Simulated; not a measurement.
TaN (rock salt, space group No. 225), PBEsol in a plane-wave PAW code, all energies at zero smearing, with the estimated change up to a 700 eV cutoff added, with one set of potentials and settings (totals compare only within such a set). Cell of 2 atoms (1 N, 1 Ta): -10187.061 eV.

```tsv
element	reference phase	E (eV/atom)
N	P2_13, 8 atoms in the cell	-378.4882
Ta	Im-3m, 1 atoms in the cell	-9806.5011
```

Formation energy per atom, worked out: (-10187.061 − 1×(-378.4882) − 1×(-9806.5011))/2 = -1.036 eV/atom (-100 kJ per mol of atoms), at 0 K, without zero-point energy or fitted corrections.

Space group Fm-3m (rock salt). The PBEsol relaxation kept the symmetry of its start. The run is not spin-polarised. The references are the lowest solids computed at this level, not always the standard phases (solids in place of the gases). Spin–orbit coupling is left out wherever it is not named.

Potentials: the later of the program's two PAW sets.
